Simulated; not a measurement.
YTiGe in space group P4/nmm (No. 129; Y on 2c, Ti on 2a, Ge on 2c) is relaxed with the unnamed program at the PBE level (PAW). What lattice parameters of the conventional cell result?

a = 4.062 Å, c = 7.687 Å.

These are the values of the symmetrised cell.

Give the free coordinates with the occupied sites.

In one choice of origin and axes:

```json
[
 {"atom": "Y", "site": "2c", "symmetry": "4mm", "x": "0.0000", "y": "0.5000", "z": "0.3436"},
 {"atom": "Ti", "site": "2a", "symmetry": "-4m2", "x": "0.0000", "y": "0.0000", "z": "0.0000"},
 {"atom": "Ge", "site": "2c", "symmetry": "4mm", "x": "0.5000", "y": "0.0000", "z": "0.2428"}
]
```

Is it a metal or does it have a gap at this level?

No gap at this level.

The first step of the workflow began from a Materials Project structure, measured or hypothetical; the Crystallography Open Database files this formula in space group No. 129, but the cells were not matched. Its standing as an ambient phase is unchecked. The PBE relaxation kept the symmetry of its start, as lowered by the spin order; whether a distortion lowers the energy is not shown. The final state is ferrimagnetic, the only order run, not a proven ground state. Scalar-relativistic: spin–orbit coupling is off unless named, which matters more the heavier the elements.

Potentials: the later of the program's two PAW sets.
